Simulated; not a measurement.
Unnamed-code input:

Unnamed-code input:
```yaml
crystal:
  lattice:
    - [-1.4978622887, 1.4978622887, 1.4978622887]
    - [1.4978622887, -1.4978622887, 1.4978622887]
    - [1.4978622887, 1.4978622887, -1.4978622887]
  atoms:
    - { symbol: V, position: [0.0, 0.0, 0.0] }
kpoints:
  mp_grid: { grid: [19, 19, 19] }
basis: { xc_grid: 2 }
hamiltonian:
  xc: pbe
  pseudopotentials: { kind: paw }
scf:
  occupations: { method: gaussian, width: 0.1 }
relax:
  f_tol: 0.002
  max_steps: 60
  cell: { stress_tol: 0.015 }
output: { eigenvalues: true }
```

Output (shortened):

```
Relaxation: its limit of steps is 60 (relax.max_steps)
Pseudopotentials: kind: paw
Pseudopotential: V, paw, valence charge 13
Functional definition: PBE
Crystal: 1 atoms, lattice volume = 13.442 Å³
Basis set: ecut = 420 eV, 249 PW (Γ), exchange–correlation on 36×36×36 points (8 copies of the dense FFT grid, shifted against one another)
Bands: 11, of which v1, the nominal top of the filled ones, is band 7 counted from 1 (6 counted from 0)
Symmetry: 48 space group operations
Space group: Im-3m (ITA 229), of the structure as read, at distance tolerance 2.4e-5 Å
k-points: 220 of 6859
Initial wavefunctions: pseudopotential atomic-orbital guess
Eigensolver: davidson
Functional: x = pbe(κ = 0.804, μ = 0.2195149727645171), c = pbe(β = 0.06672455060314922)
SCF iter   1: F=—  HF=-2912.415557 eV  |F-HF|=—  |Δ(HF+E_count)|=         —  Δρ=4.82e-3  dr2=8.33e-4  ethr=1.77e-3  ⟨swp⟩=4.0  Hψ=12181  notcnv=0
all-band conjugate gradients solve this SCF's bands
preconditioner: auto → none
SCF iter   2: F=—  HF=-2912.415557 eV  |F-HF|=—  |Δ(HF+E_count)|=   5.43e-8  Δρ=2.43e-3  dr2=2.11e-4  ethr=6.41e-6  ⟨swp⟩=1.0  Hψ=4180  notcnv=0
SCF iter   3: F=—  HF=-2912.415628 eV  |F-HF|=—  |Δ(HF+E_count)|=   7.07e-5  Δρ=7.03e-4  dr2=5.37e-5  ethr=1.62e-6  ⟨swp⟩=1.9  Hψ=2624  notcnv=0
SCF iter   4: F=—  HF=-2912.415606 eV  |F-HF|=—  |Δ(HF+E_count)|=   2.23e-5  Δρ=3.06e-5  dr2=4.41e-8  ethr=4.13e-7  ⟨swp⟩=2.9  Hψ=3783  notcnv=0
iter 5 did not close the SCF: its close was put off for the readings that it lacked (scf_convergence_deferred on its scf_iter line)
SCF iter   5: F=-2912.415606 eV  HF=-2912.415606 eV  |F-HF|=1.91e-8  |Δ(HF+E_count)|=   3.51e-8  Δρ=1.67e-5  dr2=2.69e-8  ethr=3.39e-10  ⟨swp⟩=2.0  Hψ=3800  notcnv=0
SCF iter   6: F=-2912.415606 eV  HF=-2912.415606 eV  |F-HF|=3.37e-11  |Δ(HF+E_count)|=   6.51e-9  Δρ=1.22e-6  dr2=7.67e-11  ethr=2.07e-10  ⟨swp⟩=2.4  Hψ=7790  notcnv=0
SCF 1 converged in 6 iterations: F = -2912.415606 eV  dr2 = 7.67e-11
relax step   1: F+E_penalty+E_count = -2912.41560556 eV  Δ(F+E_penalty+E_count) = +0.000e0 eV  max|allowed force component| = 0.000e0 eV/Å  Δτ_max = 0.0000 Å  P = +0.118 GPa  Ω = 13.442 Å³  (6 SCF iters, dr2 threshold 1.00e-7 eV, accepted)
density extrapolation: transplant  |δρ|_rms = 3.565e-2 e/Å³  SAD shift = 1.036e-3 e/Å³
Crystal: 1 atoms, lattice volume = 13.452 Å³
Initial density: handed on by an earlier stage of this run
Initial wavefunctions: those handed on with the density
iter 1 solved again at ethr=1.59e-9 eV; its pass at ethr=3.10e-3 eV (dr2=2.07e-7 eV) is discarded
SCF iter   1: F=—  HF=-2912.415605 eV  |F-HF|=—  |Δ(HF+E_count)|=         —  Δρ=4.34e-5  dr2=2.42e-7  ethr=1.59e-9  ⟨swp⟩=2.2  Hψ=15356  notcnv=0
preconditioner: auto → none
SCF iter   2: F=—  HF=-2912.415604 eV  |F-HF|=—  |Δ(HF+E_count)|=   1.03e-6  Δρ=2.86e-5  dr2=6.02e-8  ethr=1.59e-9  ⟨swp⟩=2.0  Hψ=3828  notcnv=0
SCF iter   3: F=-2912.415604 eV  HF=-2912.415604 eV  |F-HF|=8.60e-9  |Δ(HF+E_count)|=   8.49e-9  Δρ=8.75e-6  dr2=2.98e-9  ethr=2.67e-10  ⟨swp⟩=4.6  Hψ=9969  notcnv=0
SCF 2 converged in 3 iterations: F = -2912.415604 eV  dr2 = 2.98e-9
relax step   2: F+E_penalty+E_count = -2912.41560353 eV  Δ(F+E_penalty+E_count) = +2.032e-6 eV  max|allowed force component| = 0.000e0 eV/Å  Δτ_max = 0.0000 Å  P = -0.008 GPa  Ω = 13.452 Å³  energy of the carried Pulay correction = -5.216e-6 eV  (3 SCF iters, dr2 threshold 3.47e-8 eV, accepted)
Crystal: 1 atoms, lattice volume = 13.452 Å³
Initial wavefunctions: pseudopotential atomic-orbital guess (no wavefunctions were taken with the density)
iter 1 solved again at ethr=2.53e-9 eV; its pass at ethr=3.10e-3 eV (dr2=3.29e-7 eV) is discarded
SCF iter   1: F=—  HF=-2912.415611 eV  |F-HF|=—  |Δ(HF+E_count)|=         —  Δρ=9.25e-6  dr2=3.18e-9  ethr=2.53e-9  ⟨swp⟩=2.7  Hψ=18620  notcnv=0
preconditioner: auto → none
SCF iter   2: F=—  HF=-2912.415610 eV  |F-HF|=—  |Δ(HF+E_count)|=   1.00e-6  Δρ=4.36e-6  dr2=7.01e-10  ethr=2.44e-11  ⟨swp⟩=2.8  Hψ=3760  notcnv=0
SCF iter   3: F=—  HF=-2912.415610 eV  |F-HF|=—  |Δ(HF+E_count)|=   2.74e-9  Δρ=2.17e-6  dr2=5.10e-10  ethr=5.40e-12  ⟨swp⟩=2.0  Hψ=3862  notcnv=0
SCF iter   4: F=—  HF=-2912.415610 eV  |F-HF|=—  |Δ(HF+E_count)|=  1.17e-10  Δρ=4.92e-7  dr2=1.75e-11  ethr=3.93e-12  ⟨swp⟩=2.9  Hψ=3777  notcnv=0
SCF iter   5: F=—  HF=-2912.415610 eV  |F-HF|=—  |Δ(HF+E_count)|=  1.18e-11  Δρ=1.03e-7  dr2=9.89e-13  ethr=1.34e-13 (applied; sched 1.00e-12)  ⟨swp⟩=2.1  Hψ=3477  notcnv=0
SCF iter   6: F=-2912.415610 eV  HF=-2912.415610 eV  |F-HF|=4.55e-13  |Δ(HF+E_count)|=    0.00e0  Δρ=1.00e-8  dr2=1.04e-14  ethr=1.00e-12  ⟨swp⟩=3.9  Hψ=6662  notcnv=0
SCF 3 converged in 6 iterations: F = -2912.415610 eV  dr2 = 1.04e-14
relax step   3: F+E_penalty+E_count = -2912.41561048 eV  Δ(F+E_penalty+E_count) = -6.954e-6 eV  max|allowed force component| = 0.000e0 eV/Å  Δτ_max = 0.0000 Å  P = -0.008 GPa  Ω = 13.452 Å³  stress off target by 8.17e-3 GPa  SCF on the basis re-selected at this cell (its energy is not comparable with the rows above)  (6 SCF iters)
basis re-selected at this cell: Δ(F+E_penalty+E_count) = -6.954e-6 eV, ΔP = +0.000 GPa vs the last step
SCF converged after 6 iterations
Free energy (F): -2912.415610 eV
Harris-Foulkes:  -2912.415610 eV  (|F-HF|=4.55e-13)
Internal energy: -2912.406968 eV  (E = F + TS)
E sigma→0 (E₀):  -2912.411289 eV
Entropy (-TS):   -0.008643 eV (-8.643 meV/atom)
Fermi energy:    16.556003 eV
--- Per-component energies (eV) ---
  E_band       = -144.042878
  E_kinetic    = 336.496927
  E_local      = -892.788803  (includes V_loc(G=0)·N_el)
  E_nonlocal   = -45.602312
  E_hartree    = 410.552285
  E_xc         = -130.540726
  E_vxc        = -165.501954  (∫ρ·V_xc dr)
  E_paw        = -1112.721262  (= ΣΔE_a)
  E_vpaw       = -197.751556  (= ΣTr[D̂ρ^β])
  E_aug_tail   = 0.000253  (compensation charges beyond the density's cutoff)
  E_ewald      = -1477.803331
  E_smearing   = -0.008643  (= −TS)
  E_closure    = 0.000000  (closes the sum)
  Σ components = -2912.415610   (vs F -2912.415610, Δ=0.00e0)
  [band-id]    e_kinetic+e_local+e_nonlocal+2·e_hartree+e_vxc+e_vpaw+e_augmentation_tail = -144.042874   (vs E_band -144.042878, Δ=4.31e-6)
--- Forces (eV/Å), atoms counted from 1 ---
  atom   1  V      0.00000000     0.00000000     0.00000000
  max |Σ_I F_I| component: 0.0 eV/Å
--- Stress (GPa, compression-positive) ---
       -0.008173       0.000000       0.000000
        0.000000      -0.008173       0.000000
        0.000000       0.000000      -0.008173
  P = ⅓ Tr σ = -0.0082 GPa (-0.082 kbar)
  The stress holds the Pulay correction. Without it, at fixed plane waves, as pw.x and ABINIT print it: P = -0.0977 GPa
  The stress includes an estimate of the error left by incomplete SCF convergence (largest component  0.0000 GPa; it does not cover the PAW one-centre terms).
--- Band table (eV; the first three rows and the last of 220) ---
  k-point 0: bands = ["-47.1336", "-20.4294", "-20.4294", "-20.4294", "9.9603", "16.9718", "16.9718", "16.9718", "18.9899", "18.9899", "37.1044"]
  k-point 1: bands = ["-47.1283", "-20.4551", "-20.4372", "-20.4295", "10.0726", "16.9237", "16.9622", "17.0522", "18.9335", "18.9931", "36.8905"]
  k-point 2: bands = ["-47.1130", "-20.5290", "-20.4598", "-20.4301", "10.4012", "16.7870", "16.9194", "17.2889", "18.7991", "19.0042", "36.2588"]
  k-point 219: bands = ["-46.7994", "-21.0487", "-21.0438", "-21.0438", "13.5847", "13.5870", "20.2068", "20.2068", "20.2710", "26.5252", "26.9240"]
  band table: 11 of 11 bands, residual norms ≤ 1.0e-3 eV
--- Relaxed structure (2 steps of the walk, 2 accepted, 1 SCFs on fresh bases) ---
  F+E_penalty+E_count = -2912.41561048 eV   max|allowed force component| = 0.000e0 eV/Å   (the final SCF, on the basis selected at the relaxed cell)
to start a new deck from the relaxed geometry:
  cell:  # Å, volume = 13.4516 Å³
    - [-1.498206881952478, 1.498206881952478, 1.498206881952478]
    - [1.498206881952478, -1.498206881952478, 1.498206881952478]
    - [1.498206881952478, 1.498206881952478, -1.498206881952478]
  atoms:
    - { symbol: V, position: [0.0, 0.0, 0.0] }
```

Cost: roughly 7 core-seconds on shared cores.

Symmetry was held in the PBE relaxation. No spin polarisation was allowed.

Potentials: the later of the program's two PAW sets.

The unnamed code is a plane-wave DFT program.
